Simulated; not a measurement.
Y: collinear spin orders tried at one geometry (relaxed with r²SCAN+D4), each a single point on a coarse k-mesh and not all checked for lower states; arrows give the direction of each atom's spin.

A (↑ ↓):
```yaml
crystal:
  lattice:
    - [3.44566, 0.00000, 0.00000]
    - [0.00000, 5.96805, 0.00000]
    - [0.00000, 0.00000, 26.00000]
  atoms:
    - { symbol: Y, position: [0.00000, 0.00000, 0.50000] }
    - { symbol: Y, position: [0.50000, 0.50000, 0.50000] }
```

B (↑):
```yaml
crystal:
  lattice:
    - [3.44566, 0.00000, 0.00000]
    - [-1.72283, 2.98403, 0.00000]
    - [0.00000, 0.00000, 26.00000]
  atoms:
    - { symbol: Y, position: [0.00000, 0.00000, 0.50000] }
```

### Question
Order them by energy (lowest first) at the unnamed level the program at the r²SCAN+D4 level (PAW).

### Answer
B (0 meV/atom), A (147 meV/atom)

Space group P6/mmm (flat triangular-type). The layer was typed in or built on a layer type; whether it exists free-standing was not checked. It is flat by the symmetry kept. Symmetry was held in the r²SCAN+D4 relaxation; whether a distortion lowers the energy is not shown. The runs shown start from the spins given; the last run of the workflow is ferromagnetic, chosen from 2 collinear starts compared on coarse meshes (ties went to the first, and starts can fall back to one state), not a proven ground state. The pairwise dispersion correction was not fitted to metals.

Potentials: the later of the program's two PAW sets.
